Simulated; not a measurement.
CeIr₅:
```xyz
6
Lattice="5.2355 0.0000 0.0000 -2.6178 4.5341 0.0000 0.0000 0.0000 4.3128" Properties=species:S:1:pos:R:3 pbc="T T T"
Ir     0.0000     3.0227     0.0000
Ir     2.6178     1.5114     0.0000
Ce     0.0000     0.0000     0.0000
Ir     2.6178     0.0000     2.1564
Ir     1.3089     2.2671     2.1564
Ir    -1.3089     2.2671     2.1564
```

Relaxed with PBEsol. Special points in fractions of this cell's reciprocal vectors: Γ (0.000, 0.000, 0.000); M (0.500, 0.000, 0.000); K (0.333, 0.333, 0.000); A (0.000, 0.000, 0.500); L (0.500, 0.000, 0.500); H (0.333, 0.333, 0.500).

Task: List the band energies nearest the Fermi level at these points for PBEsol in a plane-wave PAW code.

Result: In eV from the Fermi level; about four levels below and three above (degenerate sets whole), none deeper than 8.9 eV; points with the same levels are listed once.

```csv
k,below,above
Γ,-0.78 -0.78 -0.57 -0.22 -0.22,0.05 0.40 0.51 0.51
M,-0.71 -0.69 -0.39 -0.30,0.72 0.78 0.80
K,-0.79 -0.79 -0.65 -0.19 -0.19,0.69 0.79 0.83 0.83
A,-0.84 -0.51 -0.51 -0.21,0.15 0.15 0.20 0.20
L,-0.73 -0.61 -0.60 -0.09,0.19 0.31 0.44
H,-0.99 -0.84 -0.30 -0.30,0.11 0.62 0.62
```

Space group P6/mmm. The workflow started from an entry of the Crystallography Open Database (COD). Whether it is the stable phase at ambient conditions was not checked. The cell was relaxed with PBEsol under the symmetry of its start; whether a distortion lowers the energy is not shown. The workflow began spin-polarised and lost its moments. The 4f shell is in the valence. No Hubbard U is applied. Scalar-relativistic: spin–orbit coupling is off unless named, which matters more the heavier the elements.

Potentials: the later of the program's two PAW sets.
